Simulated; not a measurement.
Relaxed Ga2Se3 (space group Cc):

```
Ga2Se3
1.0
    3.28253    -5.73626     0.00000
    3.28253     5.73626     0.00000
   -2.13731     0.00000     6.20920
Ga Se
4 6
Direct
  0.78124   0.27754   0.50478
  0.27754   0.78124   0.00478
  0.41508   0.58658   0.50127
  0.58658   0.41508   0.00127
  0.59637   0.75273   0.89026
  0.75273   0.59637   0.39026
  0.04649   0.20753   0.35694
  0.20753   0.04649   0.85694
  0.37355   0.90334   0.39435
  0.90334   0.37355   0.89435
```

The atoms are displaced by Q × the pattern below (from a DFPT mode at Γ, largest move 1; Q in Å), at fixed cell.

| atom | x | y | z |
|---|---|---|---|
| Ga1 | -0.222 | 0.369 | 0.290 |
| Ga2 | 0.222 | 0.369 | -0.290 |
| Ga3 | 0.862 | -0.002 | 0.508 |
| Ga4 | -0.862 | -0.002 | -0.508 |
| Se5 | 0.102 | 0.112 | -0.280 |
| Se6 | -0.102 | 0.112 | 0.280 |
| Se7 | -0.511 | -0.348 | -0.429 |
| Se8 | 0.511 | -0.348 | 0.429 |
| Se9 | 0.089 | -0.088 | 0.179 |
| Se10 | -0.089 | -0.088 | -0.179 |

Method: LDA (plane waves to 420 eV, PAW, scalar-relativistic). k mesh 6×6×6 (Γ-centred), Fermi-Dirac smearing 0.05 eV. The energy includes the smearing's −TS. Ga2Se3 was relaxed with its symmetry unable to fall. The zero of ΔE is the undisplaced structure.

Give the computed ΔE (meV/cell) and −dE/dQ from forces (eV/Å) at Q (Å) = -0.100, -0.067, -0.050, 0.017, 0.033, 0.050, 0.067, 0.100.


```
Q (Å)   ΔE (meV/cell)  −dE/dQ from forces (eV/Å)
------  -------------  -------------------------
-0.100            425                      8.663
-0.067            187                      5.657
-0.050            105                      4.212
0.017              12                     -1.393
0.033              46                     -2.793
0.050             105                     -4.212
0.067             187                     -5.657
0.100             425                     -8.663
```

(A displaced cell: forces are minus the slopes of the energy, force constants its curvatures, and phonons follow from these.)
